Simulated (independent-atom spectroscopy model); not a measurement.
# X-ray reflectivity of HfO₂ / MgO

Calculated: specular X-ray reflectivity by Parratt recursion with Névot-Croce roughness and Henke factors; no beam divergence or background; θ is the grazing angle of incidence, not 2θ. Photon energy 17479.3 eV; layers from the top.

| layer | density (g/cm³) | thickness (nm) | roughness of its top (nm) |
| --- | --- | --- | --- |
| HfO₂ | 8.76 | 4.71 | 0.7 |
| MgO | 3.58 | substrate | 0.78 |

(θ (°), log₁₀ R): (0.100, -0.05), (0.150, -0.44), (0.200, -0.84), (0.250, -1.24), (0.300, -1.69), (0.350, -2.22), (0.400, -2.85), (0.450, -3.57), (0.500, -3.81), (0.550, -3.72), (0.600, -3.76), (0.650, -3.93), (0.700, -4.21), (0.750, -4.59), (0.800, -5.07), (0.850, -5.59), (0.900, -5.93), (0.950, -6.01), (1.000, -6.10), (1.050, -6.28), (1.100, -6.55), (1.150, -6.91), (1.200, -7.34), (1.250, -7.81), (1.300, -8.22), (1.350, -8.51), (1.400, -8.74), (1.450, -8.99)

The reflectivity stays below one half from 0.15° on. Away from its ends the grid shows 1 minimum deeper than 0.02 in log₁₀ R, and log₁₀ R is -9.0 at 1.45°.
